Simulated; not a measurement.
Te2Ru:
```
Te2Ru
1.0
    5.34791     0.00000     0.00000
    0.00000     6.46679     0.00000
    0.00000     0.00000     4.06759
Te Ru
4 2
Cartesian
  1.18509   2.36971   0.00000
  4.16282   4.09708   0.00000
  3.85904   0.86368   2.03380
  1.48887   5.60311   2.03380
  0.00000   0.00000   0.00000
  2.67395   3.23340   2.03380
```

Relaxed with PBE. Special points in fractions of this cell's reciprocal vectors: Γ (0.000, 0.000, 0.000); X (0.500, 0.000, 0.000); S (0.500, 0.500, 0.000); Y (0.000, 0.500, 0.000); Z (0.000, 0.000, 0.500); U (0.500, 0.000, 0.500); R (0.500, 0.500, 0.500); T (0.000, 0.500, 0.500).

List the band energies nearest the valence-band maximum at these points for DFT-PBE with PAW potentials.

In eV from the valence-band maximum; about four levels below and three above (degenerate sets whole), none deeper than 8.9 eV; points with the same levels are listed once.

| k | below | above |
|---|---|---|
| Γ | -1.48 -1.31 -0.79 -0.60 | 0.88 0.96 2.30 |
| X | -1.12 -1.12 -0.34 -0.34 | 1.24 1.24 2.04 2.04 |
| S | -1.21 -1.21 -0.78 -0.78 | 0.93 0.93 2.21 2.21 |
| Y | -1.20 -1.20 -0.72 -0.72 | 0.62 0.62 2.45 2.45 |
| Z | -1.28 -1.28 -1.24 -1.24 | 1.13 1.13 1.54 1.54 |
| U | -1.23 -1.23 -1.11 -1.11 | 1.03 1.03 1.23 1.23 |
| R | -1.20 -1.20 -0.91 -0.91 | 0.98 0.98 1.94 1.94 |
| T | -1.94 -1.94 -1.22 -1.22 | 0.28 0.28 2.13 2.13 |

Space group Pnnm. The workflow started from a Materials Project entry (that database holds measured and hypothetical structures alike); the Crystallography Open Database files this formula in space group No. 58, but the cells were not matched. Its standing as an ambient phase is unchecked. The cell was relaxed with PBE under the symmetry of its start; its stability against distortions is not shown here. The run is not spin-polarised. Spin–orbit coupling is left out wherever it is not named.

Potentials: the earlier of the program's two PAW sets.
